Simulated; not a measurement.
W$_{2}$ZrC$_{2}$O$_{2}$:
```xyz
7
Lattice="3.0227 0.0000 0.0000 -1.5114 2.6177 0.0000 0.0000 0.0000 42.0000" Properties=species:S:1:pos:R:3 pbc="T T F"
O      1.5114     0.8726    17.0834
W      0.0000     1.7452    18.2788
C      1.5114     0.8726    19.5384
Zr     0.0000     0.0000    21.0000
C      0.0000     1.7452    22.4616
W      1.5114     0.8726    23.7212
O      0.0000     1.7452    24.9166
```
The layer is periodic in x and y and isolated along z.

In-plane strain on the PBE-relaxed layer, atoms relaxed; DFT-PBE with PAW potentials. Strained cells keep their symmetry and size, so buckling under compression is not allowed; words on stability below refer to the unstrained layer. Work functions use the Fermi level on a 24 × 24 k-mesh; on a 36 × 36 mesh that of the unstrained layer lies 0.01 eV lower, so the small shifts under 1 % uniaxial strain are not resolved well enough to show a trend.

```json
[
 {"strain x / y (%)": "-4 / -4", "ΔE (meV/atom)": "80.0", "tension xx (N/m)": "-30.75", "tension yy (N/m)": "-30.75", "thickness (Å)": "8.03", "work function (eV)": "6.60"},
 {"strain x / y (%)": "-2 / -2", "ΔE (meV/atom)": "19.2", "tension xx (N/m)": "-14.18", "tension yy (N/m)": "-14.18", "thickness (Å)": "7.93", "work function (eV)": "6.34"},
 {"strain x / y (%)": "-1 / 0", "ΔE (meV/atom)": "___", "tension xx (N/m)": "___", "tension yy (N/m)": "___", "thickness (Å)": "___", "work function (eV)": "6.28"},
 {"strain x / y (%)": "0 / 0", "ΔE (meV/atom)": "0.0", "tension xx (N/m)": "0.00", "tension yy (N/m)": "0.00", "thickness (Å)": "7.83", "work function (eV)": "6.22"},
 {"strain x / y (%)": "1 / 0", "ΔE (meV/atom)": "1.7", "tension xx (N/m)": "4.78", "tension yy (N/m)": "1.57", "thickness (Å)": "7.81", "work function (eV)": "6.24"},
 {"strain x / y (%)": "2 / 2", "ΔE (meV/atom)": "___", "tension xx (N/m)": "___", "tension yy (N/m)": "___", "thickness (Å)": "___", "work function (eV)": "___"},
 {"strain x / y (%)": "4 / 4", "ΔE (meV/atom)": "67.7", "tension xx (N/m)": "22.11", "tension yy (N/m)": "22.11", "thickness (Å)": "7.67", "work function (eV)": "6.03"}
]
```

Q: Complete the blanks.

A: 
- 2 / 2, ΔE (meV/atom): 17.7
- 2 / 2, tension xx (N/m): 12.01
- 2 / 2, tension yy (N/m): 12.01
- 2 / 2, thickness (Å): 7.75
- 2 / 2, work function (eV): 6.12
- -1 / 0, ΔE (meV/atom): 1.8
- -1 / 0, tension xx (N/m): -5.08
- -1 / 0, tension yy (N/m): -1.63
- -1 / 0, thickness (Å): 7.86

Space group P-3m1 (ordered double-metal MXene-type). The layer was typed in or built on a layer type; whether it exists free-standing was not checked. The PBE relaxation kept the symmetry of its start; whether a distortion lowers the energy is not shown. The run is not spin-polarised. No Hubbard U is applied. Scalar-relativistic: spin–orbit coupling is off unless named, which matters more the heavier the elements.

Potentials: the later of the program's two PAW sets.
